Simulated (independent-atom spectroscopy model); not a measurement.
# X-ray reflectivity of C / SnO₂ / Si

Simulated: specular X-ray reflectivity by Parratt recursion with Névot-Croce roughness and Henke factors; no beam divergence or background; θ is the grazing angle of incidence, not 2θ. Photon energy 10000 eV; layers from the top.

```
layer  density (g/cm³)  thickness (nm)  roughness of its top (nm)
    C             2.19            28.4                       0.13
 SnO₂             6.15            19.8                       0.78
   Si             2.33       substrate                       0.95
```

| θ (°) | log₁₀ R |
| --- | --- |
| 0.07 | 0.00 |
| 0.09 | 0.00 |
| 0.11 | 0.00 |
| 0.13 | 0.00 |
| 0.15 | 0.00 |
| 0.17 | 0.00 |
| 0.19 | -0.03 |
| 0.21 | -0.09 |
| 0.23 | -0.07 |
| 0.25 | -0.16 |
| 0.27 | -0.37 |
| 0.29 | -0.51 |
| 0.31 | -1.08 |
| 0.33 | -1.67 |
| 0.35 | -1.61 |
| 0.37 | -1.71 |
| 0.39 | -1.44 |
| 0.41 | -1.58 |
| 0.43 | -2.30 |
| 0.45 | -2.84 |
| 0.47 | -2.87 |
| 0.49 | -2.89 |
| 0.51 | -2.16 |
| 0.53 | -2.05 |
| 0.55 | -2.43 |
| 0.57 | -3.72 |
| 0.59 | -3.66 |
| 0.61 | -3.79 |
| 0.63 | -3.23 |
| 0.65 | -2.69 |
| 0.67 | -2.70 |
| 0.69 | -3.22 |
| 0.71 | -3.95 |
| 0.73 | -3.32 |
| 0.75 | -3.35 |
| 0.77 | -3.55 |
| 0.79 | -3.38 |
| 0.81 | -3.47 |
| 0.83 | -4.34 |
| 0.85 | -3.95 |

The reflectivity stays below one half from 0.27° on. Away from its ends the grid shows 8 minima deeper than 0.02 in log₁₀ R, and log₁₀ R is -3.9 at 0.85°. Above the critical angle this step would barely resolve the fastest fringes.
